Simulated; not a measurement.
Ba2Tl2O5: Quadrupolar parameters

The cell is a measured structure from the Crystallography Open Database (COD), ions relaxed with PBE at fixed cell.

Space group Pnma (No. 62); a = 6.0500, b = 17.2580, c = 6.2640 Å.

| site | Wyckoff | site symmetry | x | y | z |
| --- | --- | --- | --- | --- | --- |
| Ba | 8d | 1 | 0.0089 | 0.1116 | 0.5149 |
| Tl9 | 4a | -1 | 0.5000 | 0.0000 | 0.5000 |
| Tl13 | 4c | .m. | 0.5265 | 0.2500 | 0.4504 |
| O17 | 8d | 1 | 0.2499 | 0.9841 | 0.7254 |
| O25 | 8d | 1 | 0.4562 | 0.1384 | 0.5736 |
| O33 | 4c | .m. | 0.8925 | 0.2500 | 0.3836 |

One atom of each set is listed.

All values are calculated (DFT, PBE, plane waves and PAW, scalar-relativistic, 420 eV cutoff, Γ-centred 6×2×6 k-points, Fermi–Dirac smearing 0.05 eV), not measured.

V_zz is the principal component of the electric field gradient with the largest magnitude, η = (V_xx − V_yy)/V_zz and C_Q = eQV_zz/h.

Ba-137: I = 3/2, Q = 236.0 mb; O-17: I = 5/2, Q = -25.58 mb. Nuclear quadrupole moments: year-2017 set (Pyykkö).

Question: Which values are expected at the nuclei?

Answer: 

| site | atoms | first shell | V_zz (10²¹ V/m²) | η | C_Q (MHz) |
| --- | --- | --- | --- | --- | --- |
| Ba | 8 | 8 O at 2.62–3.40 Å; also 1 O at 3.73 Å | 8.06 | 0.45 | 46.0 |
| Tl9 | 4 | 6 O at 2.09–2.45 Å | -37.9 | 0.45 | – |
| Tl13 | 4 | 4 O at 2.12–2.25 Å | -25.8 | 0.26 | – |
| O17 | 8 | 2 Tl at 2.09–2.31 Å, angle 165°; also 4 Ba at 2.73–3.15 Å | 13.14 | 0.08 | -8.13 |
| O25 | 8 | 2 Tl at 2.12–2.45 Å; also 2 Ba at 2.64–2.77 Å | 12.95 | 0.15 | -8.01 |
| O33 | 4 | 2 Tl at 2.24–2.25 Å, 2 Ba at 2.62 Å | 8.76 | 0.95 | -5.42 |

At O17 V_zz points along the line of its two bonds (within 4°). At O25 V_zz points along the shorter of its two bonds, to Tl (within 8°).

Tl has no stable isotope with a ground-state quadrupole moment in the table, so no C_Q is given.

Spin–orbit coupling is left out, which by the program's warning shifts gradients at and beside Tl by some per cent, and by up to a factor of two. Where η is near 1 the sign of V_zz means little.

Cost: the run behind this (36 atoms in its input) took 9.3 min (wall time) on 4 threads of Arm Neoverse V1, with a peak memory of 4.8 GiB. The command was `dft run input.yaml --threads 4 --pin off --max-ram 8192MiB --backend cpu --events-out ev --progress --plain --runs-dir out`. The host was shared, so the time is rough. The program was a development build.
